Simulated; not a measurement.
C (space group P6/mmm)

```
CELL_PARAMETERS angstrom
      4.88902     0.00000     0.00000
     -1.22225     2.11701     0.00000
      0.00000     0.00000    20.08526
ATOMIC_POSITIONS crystal
  C  0.33333 0.33333 0.00000
  C  0.83333 0.33333 0.00000
  C  0.16667 0.66667 0.00000
  C  0.66667 0.66667 0.00000
```

A phonon eigenvector at M = (0.5, 0.0, 0.0) is frozen into this cell: atom i moves by Q times the vector below, so Q is the largest atomic displacement, in Å. The cell is held. (q is in reciprocal vectors of the primitive cell; the cell shown is doubled to hold the pattern.)

```tsv
atom	x	y	z
C1	-0.500	0.866	0.000
C2	0.500	-0.866	0.000
C3	-0.500	0.866	0.000
C4	0.500	-0.866	0.000
```

These are LDA (plane waves to 420 eV, PAW, scalar-relativistic) values and carry that method's errors. k mesh 15×15×2 (Γ-centred), Fermi-Dirac smearing 0.05 eV. Energies are smeared free energies. With partly filled bands, energies and forces of such displacements shift with the k mesh and the smearing. C was relaxed with its symmetry unable to fall. The PAW data are the program's earlier set. This is graphene: a single flat sheet of carbon, with vacuum between its periodic images. ΔE is measured from the undisplaced structure. The last digit holds for this mesh only.

```csv
Q (Å),ΔE (meV/cell)
-0.2800,2828.3
-0.2333,withheld
-0.1867,1241.5
-0.1400,691.6
-0.0933,304.7
-0.0467,75.7
0.0000,0.0
0.0467,75.7
0.0933,304.7
0.1400,691.6
0.1867,1241.5
0.2333,withheld
0.2800,2828.3
```

Question: Fit an even polynomial form (powers 2, 4, 6) to the given rows and predict ΔE at Q = 0.2333.

Answer: Least squares on the 11 given rows: ΔE = (34730)·Q² + (32080)·Q⁴ + (-190300)·Q⁶, in meV/cell with Q in Å; root-mean-square residual 0.09 meV/cell. At 0.2333 the fit gives 1954.7 meV/cell; the calculation gives 1955.7 meV/cell, a difference of -1.0 (-0.1 %). The table's Q values are rounded to four decimals, and on so steep a curve that alone shifts energies by a comparable amount, so this difference doesn't measure the polynomial's own error. The quadratic term alone would give 1890.3 meV/cell.

(A displaced cell: forces are minus the slopes of the energy, force constants its curvatures, and phonons follow from these.)
